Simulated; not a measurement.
How far is this Be₃TeF₄ from the hull?

Theory: DFT PBE, scalar-relativistic, plane waves, PAW. Settings: cutoff 420 eV, Γ-centred meshes spaced at most about 0.3 Å⁻¹ (2π included), Gaussian smearing. No spin polarisation.

Energies over the elements count from the elements' standard structures at the same level (F₂ as a molecule), with no fitted energy shifts.

All energies are static (0 K, no zero-point motion). Spin–orbit coupling, which can matter for Te, is left out. The reference form of Te is held partly by dispersion forces, which this level lacks.

The competitors are the elements and 4 reference phases of this chemical system (from databases or known types: BeF2, BeTe, TeF4, TeF6), relaxed at the same level; other known phases may be missing.

The candidate was reached from: a relaxed cell, shaken at random and relaxed again.

```
Be Te F
1.0
     4.51940    0.00000    0.00000
     1.96293    5.48303    0.00000
     1.99720    0.92903    5.67571
Be Te F
3 1 4
Cartesian
  2.2075 3.6469 0.9194
  4.9814 0.5141 2.5630
  6.4533 5.8784 5.5027
  2.6693 1.2933 1.5176
  5.2755 3.7443 0.4035
  4.9451 0.8084 4.0708
  5.0193 5.2890 5.4659
  2.3667 4.4737 2.2599
```

The lowest competing mixture at this composition:

```json
{"phase": "BeF2", "space group": "P3_121 (No. 152)", "source": "Materials Project", "share of atoms": "0.7500", "ΔE_f (eV/atom)": "-3.252"}
{"phase": "BeTe", "space group": "F-43m (No. 216)", "source": "COD", "share of atoms": "0.2500", "ΔE_f (eV/atom)": "-0.361"}
```

Question: What are the hull's energy here, the candidate's formation energy and its margin?

Answer: The hull lies at -2.529 eV/atom, the weighted sum of the last column. The candidate has -2.432 eV/atom, which is 97 meV/atom above it (98 meV/atom from unrounded values). The candidate matches no cell in the subsets of the Crystallography Open Database and the Materials Project at hand. It is metastable at best. Whether it is a true minimum wasn't tested by phonons.
